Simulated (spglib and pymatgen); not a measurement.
Space group P6₃/mmc (No. 194); a = b = 4.5053 Å, c = 5.4508 Å, α = β = 90.00°, γ = 120.00°

| atom | site | symmetry | x | y | z |
|---|---|---|---|---|---|
| Ti | 2d | -6m2 | 0.6667 | 0.3333 | 0.2500 |
| Ti | 2a | -3m. | 0.0000 | 0.0000 | 0.0000 |
| Ga | 2c | -6m2 | 0.3333 | 0.6667 | 0.2500 |

**Question.** Do the factor-group analysis of the Γ-point phonons.

**Answer.** Point group 6/mmm, 6 atoms in the primitive cell, 18 modes. Γ = 2B1g + 2E2g + 3A2u + B2u + 3E1u + E2u. Acoustic: A2u + E1u. IR active: 2A2u + 2E1u. Raman active: 2E2g. Silent: 2B1g + B2u + E2u. (Labels as in phonopy's character tables, standard setting.)

The structure is the DFT-relaxed one (GGA, GGA+U or r2SCAN) of Materials Project entry mp-30671. By spglib and pymatgen, symprec 0.01 Å.
